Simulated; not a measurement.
Relaxed NbN (rock salt):

```
CELL_PARAMETERS angstrom
      0.00000     2.20579     2.20579
      2.20579     0.00000     2.20579
      2.20579     2.20579     0.00000
ATOMIC_POSITIONS crystal
  N  0.00000 0.00000 0.00000
  Nb 0.50000 0.50000 0.50000
```

In each cell atom 2 (Nb, nearest neighbour N at 2.206 Å; its periodic images, 3.1 Å or more away, move with it) moves by s·(0.707, 0.707, 0.000) (along Cartesian [110]), the rest being held.

Level of theory: r2SCAN (plane waves to 500 eV, PAW, scalar-relativistic). k mesh 15×15×15 (Γ-centred), Fermi-Dirac smearing 0.05 eV. E stands for the smeared free energy. With partly filled bands, energies and forces of such displacements shift with the k mesh and the smearing. NbN is run without spin polarisation. NbN was relaxed with its symmetry unable to fall. The PAW data are the program's earlier set. This is a high-temperature form of NbN. The zero of ΔE is the undisplaced structure.

Successive frames, forces in eV/Å:

```
frame        ΔE (eV/cell)                F on N1                 F on Nb2
-----------  ------------  ---------------------  -----------------------
s = 0.528 Å         1.294  (3.674, 3.674, 0.000)  (-3.674, -3.674, 0.000)
s = 0.396 Å         0.689  (2.709, 2.709, 0.000)  (-2.709, -2.709, 0.000)
s = 0.264 Å         0.284  (1.660, 1.660, 0.000)  (-1.660, -1.660, 0.000)
```

Q: What are the energy and the forces in the next frame, s = 0.132 Å?

A: ΔE (eV/cell) = 0.063.

| atom | Fx | Fy | Fz |
|---|---|---|---|
| N1 | 0.714 | 0.714 | 0.000 |
| Nb2 | -0.714 | -0.714 | 0.000 |

(For displaced atoms, the force is minus the slope of the energy, and its curvature is a force constant, which sets phonon frequencies.)
